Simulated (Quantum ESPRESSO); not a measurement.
**Electric field gradients in SnF3 (changed cell)**

```xyz
8
Lattice="0.0000 4.3490 4.3490 4.3490 0.0000 4.3490 4.3490 4.3490 0.0000" Properties=species:S:1:pos:R:3 pbc="T T T"
Sn     4.3490     4.3490     4.3490
Sn     0.0000     0.0000     0.0000
F      4.3490     6.2938     4.3490
F      4.3490     2.4042     4.3490
F      2.4042     4.3490     4.3490
F      6.2938     4.3490     4.3490
F      4.3490     4.3490     6.2938
F      4.3490     4.3490     2.4042
```
The cell was made here from a computed Materials Project entry: F3 and its equivalents moved by 0.04 Å along (0.00, -1.00, 0.00), space group kept. The parent is SnF3 in Fm-3m; whether this form has been observed was not checked. Stability against distortions was not tested.

Convention: |Vzz| is the largest principal value, η_Q = (Vxx − Vyy)/Vzz, |C_Q| = |eQVzz/h|. Cores are frozen. Against all-electron runs on small test molecules, this scheme's |Vzz| missed by −6 to +4 % (−29 % in KF) on F. The structure is static (0 K, no zero-point motion).

Q: What do the calculations give at each independent site (field gradients by the PAW reconstruction of the field gradient on a scalar-relativistic PBE ground state (a modified build of Quantum ESPRESSO, JTH datasets), 22.5 Ha, k-mesh 5×5×5 through Γ)?

A: 
```csv
site,site symmetry,Vzz (a.u.),η_Q,∣C_Q∣ (MHz)
Sn1 (atom 1),m-3m,0,–,–
Sn2 (atom 2),m-3m,0,–,–
"F (atoms 3, 4, 5, 6, 7, 8)",4mm,1.419,0.00,–
```
